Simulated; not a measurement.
LiNbO$_{3}$ in space group R-3 (No. 148; Li on 6c, Nb on 6c, O on 18f) at seven volumes, the unnamed program at the PBEsol level (PAW), shape and atoms relaxed at each. One row is withheld.

```
V (Å³/atom)  P (GPa)
-----------  -------
10.053          9.64
10.385             ?
10.716          2.66
11.048          0.00
11.379         -2.21
11.711         -4.01
12.042         -5.53
```

Problem. Fit the shown pressures and predict the withheld one.

Solution. P = (3/2)B₀(x^(7/2) − x^(5/2))[1 + (3/4)(B′ − 4)(x − 1)] with x = (V₀/V)^(2/3). Least squares on the six rows gives V₀ = 11.048 Å³/atom, B₀ = 80.1 GPa, B′ = 5.14. At V = 10.385, x = 1.0421 and P = 5.81 GPa. The run itself gave 5.82 GPa.

The first step of the workflow began from a Materials Project structure, measured or hypothetical; the Crystallography Open Database files this formula in space group No. 148, but the cells were not matched. It is not the phase usual at ambient conditions (space group No. 161). The PBEsol relaxation kept the symmetry of its start; whether a distortion lowers the energy is not shown. No spin polarisation was allowed.

Potentials: the earlier of the program's two PAW sets. The files were generated under PBE; for other functionals the program regenerates the frozen cores, and for LDA and PBEsol the local potential too.
